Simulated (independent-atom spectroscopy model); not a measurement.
Calculated thin-foil intensities (RBEB ionisation, xraylib yields and rates) for an ideal detector. Only a fixed set of main lines is modelled (Kα, Kβ; from Sc Lℓ, Lη, Lα, Lβ1-4,6,15, Lγ1-3; from Gd Mα and Mβ, which are rough), and Siegbahn partners within 80 eV are merged at their weighted mean. Lines under 0.5 % are left out. Conditions: 80 keV beam, spectrum up to 40 keV.

Q: Which composition gives this spectrum?

```
energy (keV)  relative intensity
       2.270                91.3
       2.362                47.8
       3.335                 3.8
       3.606                 1.3
       3.768               100.0
       4.029                44.8
       4.101                18.3
       4.173                0.79
       4.302                13.3
       4.572                 6.1
       4.633                 2.0
       4.829                 3.8
       5.146                0.59
       5.228                49.6
       5.722                21.5
       5.723                 3.2
       5.829                 4.8
       6.090                 8.2
       6.604                 3.6
       6.894                 1.9
       8.953                 2.3
      10.172                 4.6
      10.268                40.7
      11.812                0.58
      11.931                 1.9
      12.213                15.3
      12.269                 8.6
      12.390                 2.2
      14.291                 3.1
      14.738                0.60
      27.202                 5.3
      27.472                 9.9
      30.978                 2.8
      31.704                0.56
      36.847                 1.1
      37.361                 2.1
```

In this model the signal per atom, relative to the largest, is 1.00 for the peak at 2.270, 0.548 for the peak at 3.768, 0.543 for the peak at 5.228.

A. NdTlTe₂
B. Nd₂TlTe
C. Nd₂Tl₂Te
D. Nd₂Tl₃Te₂

A: A. Assignments: 2.270 Tl Mα1,2, 2.362 Tl Mβ, 3.335 Te Lℓ, 3.606 Te Lη, 3.768 Te Lα1,2, 4.029 Te Lβ1, 4.101 Te Lβ3,4, 4.173 Te Lβ6, 4.302 Te Lβ2,15, 4.572 Te Lγ1, 4.633 Nd Lℓ, 4.829 Te Lγ2,3, 5.146 Nd Lη, 5.228 Nd Lα1,2, 5.722 Nd Lβ1, 5.723 Nd Lβ4, 5.829 Nd Lβ3, 6.090 Nd Lβ2,15, 6.604 Nd Lγ1, 6.894 Nd Lγ2,3, 8.953 Tl Lℓ, 10.172 Tl Lα2, 10.268 Tl Lα1, 11.812 Tl Lβ6, 11.931 Tl Lβ4, 12.213 Tl Lβ1, 12.269 Tl Lβ2,15, 12.390 Tl Lβ3, 14.291 Tl Lγ1, 14.738 Tl Lγ3, 27.202 Te Kα2, 27.472 Te Kα1, 30.978 Te Kβ1,3, 31.704 Te Kβ2, 36.847 Nd Kα2, 37.361 Nd Kα1. Intensity over signal per atom gives Tl 91.3/1.00 ≈ 91, Te 100.0/0.548 ≈ 180, Nd 49.6/0.543 ≈ 91, in the ratio 1 : 2 : 1.
